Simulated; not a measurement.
MgTe:
```
MgTe
1.0
    2.11248     1.21964     3.44980
   -2.11248     1.21964     3.44980
    0.00000    -2.43928     3.44980
Mg Te
1 1
Cartesian
  0.00000   0.00000   7.76233
  0.00000   0.00000   2.58708
```

Relaxed with PBE. Special points in fractions of this cell's reciprocal vectors: Γ (0.000, 0.000, 0.000); T (0.500, 0.500, 0.500); H2 (0.750, 0.250, 0.500); H0 (0.500, -0.250, 0.250); L (0.500, 0.000, 0.000); S0 (0.375, -0.375, 0.000); S2 (0.625, 0.000, 0.375); F (0.500, 0.000, 0.500).

Question: List the band energies nearest the Fermi level at these points for the unnamed program at the PBE with spin–orbit coupling level (PAW).

Answer: In eV from the Fermi level; about four levels below and three above (degenerate sets whole), none deeper than 8.9 eV; points with the same levels are listed once. The pair at -0.01 eV at F is the bottom of the conduction band, not filled valence states: the Fermi level was set within the gap found on a 7×7×7 mesh, which misses F. The bands are those of a semiconductor with a small indirect gap from Γ to F.

```csv
k,below,above
Γ,-0.17 -0.17 -0.17 -0.17,1.65 1.65 5.57 5.57 5.57 5.57
T,-1.25 -1.25 -0.69 -0.69,2.73 2.73 4.00 4.00
H2,-3.46 -3.46 -3.09 -3.09,2.75 2.75 4.81 4.81
S0,-3.72 -3.72 -1.86 -1.86,1.28 1.28 4.76 4.76
F,-2.03 -2.03 -0.01 -0.01,2.69 2.69 9.19 9.19
```

Space group Fm-3m (rock salt). The cell is a constructed one: a structure type filled with these elements; the Crystallography Open Database copy checked does not list it. COD files the formula under space group No. 186, so this cell is another polymorph or a model. Its standing as an ambient phase is unchecked. The cell was relaxed with PBE under the symmetry of its start; of distortions, only those at the zone centre were tested. Point labels and valley counts follow the cell and symmetry of the run, lower than the named group.

Potentials: the later of the program's two PAW sets.
